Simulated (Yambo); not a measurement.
Yambo run on Cd2SeS (space group P3m1, No. 156). The wavefunctions are PBE (stringent potentials; pw.x of Quantum ESPRESSO, ONCV potentials, no spin-orbit coupling) ones on a 3×3×2 mesh (35 occupied bands); a = b = 4.2119 Å, c = 6.8715 Å, α = β = 90.00°, γ = 120.00°.

Yambo input:

```
rim_cut
gw0
dyson
el_el_corr
HF_and_locXC
ppa
em1d
RandQpts= 1000000
RandGvec= 1 Ry
EXXRLvcs= 120 Ry
VXCRLvcs= 480 Ry
Chimod= "HARTREE"
% BndsRnXp
 18 | 378 |
%
NGsBlkXp= 7 Ry
% LongDrXp
 1.0 | 1.0 | 1.0 |
%
PPAPntXp= 27.2114 eV
% GbndRnge
 1 | 378 |
%
GTermKind= "BG"
DysSolver= "n"
ExtendOut
% QPkrange
 1 | 1 | 35 | 36 |
%
```

k points by index: 1 = Γ.

Resulting energies as the program prints them:

```
#    K-point    Band    Eo [eV]    E [eV]    E-Eo [eV]    Vxc [eV]    Vnlxc [eV]    Sc|Eo [eV]    Sc|E [eV]    dSc/dw|Eo [eV]    Re(Z)    Im(Z)
#
    1    35    0.000000    -0.626542    -0.626542    -15.81422    -18.58873    1.981746    2.147963    -7.217709    0.790358    -0.001429
    1    36    0.798610    0.920347    0.121738    -11.15642    -7.267319    -3.738998    -3.767365    -6.335079    0.811153    -0.001320
```
(The two width columns are left out.) Convergence of these settings isn't established.

Geometry relaxed with PBEsol.

The structure is a Materials Project entry; no match was found in the copy of COD used, and its stability was not checked.
